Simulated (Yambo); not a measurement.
**Excitons in LiOH**

```xyz
6
Lattice="4.0881 0.0000 0.0000 0.0000 2.4785 2.4781 0.0000 -2.4785 2.4781" Properties=species:S:1:pos:R:3 pbc="T T T"
H      0.2386    -1.2392     3.4482
H      3.8495     1.2392     3.4482
Li     2.0441     0.0000     2.2130
Li     2.0441     0.0000     4.6911
O      1.2018    -1.2392     3.4526
O      2.8863     1.2392     3.4526
```

Cell and atoms were relaxed with PBE+D3(BJ) from Materials Project entry mp-23856, within its symmetry.

BSE in Yambo on norm-conserving PBEsol (Quantum ESPRESSO, 84 Ry, without SOC) bands: 6×6×6 mesh, 6 valence and 4 conduction bands, static screening with 29 bands and a 3 Ry block, scissor 3.12 eV, Tamm-Dancoff; field along x.

```tsv
state	energy (eV)	states within 2 meV	relative strength	class	main transitions
1	6.09	2	< 0.01	dark	several band pairs
2	6.66	2	0.48	dark	several band pairs
3	6.82	2	< 0.01	dark	several band pairs
4	7.03	1	< 0.01	dark	VB → CB (98 %)
5	7.11	1	< 0.01	dark	VB → CB (93 %)
6	7.12	2	0.45	dark	several band pairs
7	7.15	2	< 0.01	dark	several band pairs
8	7.22	1	< 0.01	dark	several band pairs
```

These are vertical excitations (zero momentum). The direct quasiparticle gap on this mesh is 7.36 eV; counted from there, state 1 is bound by 1.27 eV. On a 4×4×4 mesh the same difference is 1.38 eV.

Spin singlets only. Strengths are relative to the strongest of the lowest states of this run; strong means a line over 3 % of the spectrum's maximum, dark under 0.03 %. Absolute energies carry the error of the G0W0 scissor, whose convergence isn't established; the long-wavelength screening was taken along (1,1,1) although the crystal is anisotropic.

The structure is a Materials Project entry; no match was found in the copy of COD used, and its stability was not checked.
